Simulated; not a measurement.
Mg2Si in space group Pn-3m (No. 224; Mg on 4c, Si on 2a) at seven volumes, PBE (plane waves, PAW), scaled uniformly. One row is withheld.

```
V (Å³/atom)  P (GPa)  gap on the k-mesh (eV)
-----------  -------  ----------------------
29.934          3.07                    0.45
30.921          1.89                    0.41
31.908          0.87                    0.36
32.895          0.00                    0.31
33.882         -0.76                    0.25
34.869         -1.41                    0.21
35.855             ?                       ?
```

### Question
Fit the shown pressures and predict the withheld one.

### Answer
P = (3/2)B₀(x^(7/2) − x^(5/2))[1 + (3/4)(B′ − 4)(x − 1)] with x = (V₀/V)^(2/3). Least squares on the six rows gives V₀ = 32.891 Å³/atom, B₀ = 27.1 GPa, B′ = 3.92. At V = 35.855, x = 0.9441 and P = -1.97 GPa. The run itself gave -1.97 GPa.

### Question
Do the same for the gap.

### Answer
A parabola in y = ln(V/V₀) gives E_g = 0.31 + (-1.7)y + (-2)y² eV; at y = 0.0863 that is 0.15 eV. The run gave 0.16 eV.

A made-up cell: these elements were put on the sites of a structure type; neither database checked (COD, Materials Project) lists it. It is not the phase usual at ambient conditions (space group No. 225). Symmetry was held in the PBE relaxation; whether a distortion lowers the energy is not shown.

Potentials: the later of the program's two PAW sets.
